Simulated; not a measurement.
Input:

BeS:
```
CELL_PARAMETERS angstrom
      3.39886     0.00000     0.00000
     -1.69943     2.94350     0.00000
      0.00000     0.00000     7.67234
ATOMIC_POSITIONS crystal
  Be 0.50000 0.00000 0.00000
  Be 0.00000 0.50000 0.33333
  Be 0.50000 0.50000 0.66667
  S  0.50000 0.00000 0.50000
  S  0.00000 0.50000 0.83333
  S  0.50000 0.50000 0.16667
```

This is the LDA-relaxed structure.

Task: All from DFT-LDA with PAW potentials, unless another level is named. Give the Hill bulk and shear moduli.

Result: 110 and 74.1 GPa.

Task: What about the highest zone-centre frequency (without LO–TO term)?

Result: 641 cm⁻¹.

Space group P6_422. The start of the workflow was typed in or built on a structure type; neither database checked (COD, Materials Project) lists it. COD files the formula under space group No. 216. Whether it is the stable phase at ambient conditions was not checked. The LDA relaxation kept the symmetry of its start; its stability against distortions is not shown here.

Potentials: the earlier of the program's two PAW sets. The files were generated under PBE; for other functionals the program regenerates the frozen cores, and for LDA and PBEsol the local potential too.
